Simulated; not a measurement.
Values for one crystal, relaxed and computed with plane-wave PAW PBEsol; other levels are named.

```yaml
volume_per_atom: 30.63 Å³
electronic_character: metallic (no gap)
Gap with spin–orbit coupling: none (metallic)
hill_bulk_and_shear_moduli: 43.6 and 23.0 GPa
Pressure derivative B′: 4.0
Poisson's ratio: 0.28
debye_temperature_from_the_elastic_constants: 189 K
```

Problem. Which of these materials gives this?
A) ScAl, CsCl type
B) ScAu, CsCl type
C) Al2Ru, MoSi2 or CaC2 type
D) La3In, Cu3Au type

Solution. D, La3In, Cu3Au type

Space group Pm-3m (Cu3Au type). The workflow started from a Materials Project entry (that database holds measured and hypothetical structures alike); the Crystallography Open Database files this formula in space group No. 221, but the cells were not matched. Whether it is the stable phase at ambient conditions was not checked. The PBEsol relaxation kept the symmetry of its start; of distortions, only those at the zone centre were tested. As this level gives no gap, shear constants depend on the k-mesh and smearing (Fermi–Dirac, 0.1 eV here). Spin–orbit coupling is left out wherever it is not named.

Potentials: the later of the program's two PAW sets.
